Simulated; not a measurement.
Cu3Pt (Cu3Au type)

```
CELL_PARAMETERS angstrom
      3.72787     0.00000     0.00000
      0.00000     3.72787     0.00000
      0.00000     0.00000     3.72787
ATOMIC_POSITIONS crystal
  Cu 0.00000 0.50000 0.50000
  Cu 0.50000 0.00000 0.50000
  Cu 0.50000 0.50000 0.00000
  Pt 0.00000 0.00000 0.00000
```

E(V) scan at fixed shape, V₀ the volume above. Symmetry pins the atoms to their sites.

These are PBE (plane waves to 420 eV, PAW, scalar-relativistic) values and carry that method's errors. k mesh 13×13×13 (Γ-centred), Fermi-Dirac smearing 0.05 eV. Stress and pressure are positive under compression. Cu3Pt is run without spin polarisation. Cu3Pt was relaxed with its symmetry unable to fall. Spin-orbit coupling is left out, though Pt is heavy.

At one point of the scan the stress tensor (GPa) is:

```
  -10.1      0.0      0.0
    0.0    -10.1      0.0
    0.0      0.0    -10.1
```

Task: Which point is it?
(A) V/V₀ = 1.075
(B) V/V₀ = 1.100
(C) V/V₀ = 1.025
(D) V/V₀ = 1.050

Result: A, V/V₀ = 1.075

(Under strain, the slope of the energy per volume gives the stress and its curvature an elastic modulus.)
